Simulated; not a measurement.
The start is a generated cell, CoAs built in the AFLOW prototype AB_hP6_191_f_ad (B35, as in CoSn). The structure is fully relaxed (lattice and positions, P = 0) with PBEsol (plane waves to 420 eV, PAW, scalar-relativistic). The first steps use a coarse 5×5×6 k-mesh.

Initial structure:
```yaml
crystal:
  lattice:
    - [5.03525, 0.00000, 0.00000]
    - [-2.51762, 4.36065, 0.00000]
    - [0.00000, 0.00000, 4.06301]
  atoms:
    - { symbol: Co, position: [0.50000, 0.00000, 0.00000] }
    - { symbol: Co, position: [0.50000, 0.50000, 0.00000] }
    - { symbol: Co, position: [0.00000, 0.50000, 0.00000] }
    - { symbol: As, position: [0.00000, 0.00000, 0.00000] }
    - { symbol: As, position: [0.33333, 0.66667, 0.50000] }
    - { symbol: As, position: [0.66667, 0.33333, 0.50000] }
```
Spin-polarised start, with parallel moments on Co.

* **Initial pressure**: -12 GPa (negative: the cell is under tension)
* **Outcome**: The space group stays P6/mmm (No. 191) (the run could not lower it); the end is AFLOW prototype AB_hP6_191_f_ad (B35, as in CoSn), with 6 atoms in the primitive magnetic cell
* **Energy released**: 0.10 eV/atom
* **Volume change**: -8.6 %, from 14.87 to 13.59 Å³/atom
* **Band gap at the end**: no gap (metallic)
* **Moments at the end**: net 0.13 μB/atom, ferromagnetic
* **Optimiser moves**: 9

Final structure:

Space group P6/mmm (No. 191); a = b = 5.067 Å, c = 3.667 Å, α = β = 90.00°, γ = 120.00°

| atom | site | symmetry | x | y | z |
|---|---|---|---|---|---|
| Co | 3f | mmm | 0.0000 | 0.5000 | 0.0000 |
| As | 1a | 6/mmm | 0.0000 | 0.0000 | 0.0000 |
| As | 2d | -6m2 | 0.3333 | 0.6667 | 0.5000 |

Final values are on a 11×11×13 k-mesh of the relaxed cell. Spin state reached: ferromagnetic (net 0.13 μB/atom), from parallel starting moments; other spin orders were not run from this start.

The run could not lose the symmetry of its start, so the end can be a saddle point.

All atoms sit on sites fixed by symmetry, so only the cell could relax.

The relaxed structure here is a generated cell of CoAs: the first start was made by placing the elements on the sites of a structure type, and the end was not matched to a known phase here, so it may be hypothetical.
